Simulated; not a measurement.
An input:

Input:
```yaml
crystal:
  lattice:
    - [3.9350000156, 0.0, 0.0]
    - [-1.9675000078, 3.4078099774, 0.0]
    - [0.0, 0.0, 5.136]
  atoms:
    - { symbol: Ni, position: [0.0, 0.0, 0.0], spin: 2.0 }
    - { symbol: Ni, position: [0.0, 0.0, 0.5], spin: 2.0 }
    - { symbol: Sb, position: [0.3333333333, 0.6666666667, 0.25], spin: 0.0 }
    - { symbol: Sb, position: [0.6666666667, 0.3333333333, 0.75], spin: 0.0 }
kpoints:
  mp_grid: { grid: [7, 7, 5] }
basis: { xc_grid: 2 }
hamiltonian:
  xc: pbe
  pseudopotentials: { kind: paw }
magnetization: { spin_polarized: true }
scf:
  occupations: { method: gaussian, width: 0.05 }
relax:
  f_tol: 0.02
  max_steps: 150
  cell: {}
output: { eigenvalues: true, populations: true }
```

Problem. How many symmetry operations and irreducible k-points will the run report?

Solution. 24 operations, 24 of 245 k-points.

Problem. With a cutoff of 420 eV, how many plane waves at Γ?

Solution. 1385.

It took about 50 core-seconds (a rough figure) on shared server cores.

Space group P6_3/mmc (NiAs type). The cell was relaxed with PBE under the symmetry of its start. The workflow began spin-polarised and lost its moments. Spin–orbit coupling is left out wherever it is not named.

Potentials: the later of the program's two PAW sets.

The program is a plane-wave DFT code.
